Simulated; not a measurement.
Data:

GaAs:
```
GaAs
1.0
    3.98828     0.00000     0.00000
   -1.99414     3.45396     0.00000
    0.00000     0.00000     6.57284
Ga As
2 2
Direct
  0.33333   0.66667   0.00002
  0.66667   0.33333   0.50002
  0.33333   0.66667   0.37398
  0.66667   0.33333   0.87398
```

This is the PBEsol-relaxed structure. x, y and z are the axes in which the lattice vectors are written.

Q: All from PBEsol (plane waves, PAW), unless another level is named. Estimate the hole effective mass, band 2 of 2 at the edge.

A: 0.028 along x, 0.81 along z (mₑ).

Q: Next, the formation energy from the elements (no fitted shifts)?

A: -0.31 eV/atom.

Q: Predict the gap with spin–orbit coupling.

A: 0.32 eV.

Q: Next, the valence-band maximum?

A: at Γ.

Q: Predict the weight of the valence-edge state by species (Voronoi cells).

A: As 77 %, Ga 23 %.

Space group P6_3mc (wurtzite). The workflow started from a Materials Project entry (that database holds measured and hypothetical structures alike); the Crystallography Open Database copy checked does not list it. It is not the phase usual at ambient conditions (space group No. 216). The cell was relaxed with PBEsol under the symmetry of its start; its stability against distortions is not shown here. The references are the lowest solids computed at this level, not always the standard phases. Scalar-relativistic: spin–orbit coupling is off unless named, which matters more the heavier the elements.

Potentials: the later of the program's two PAW sets.
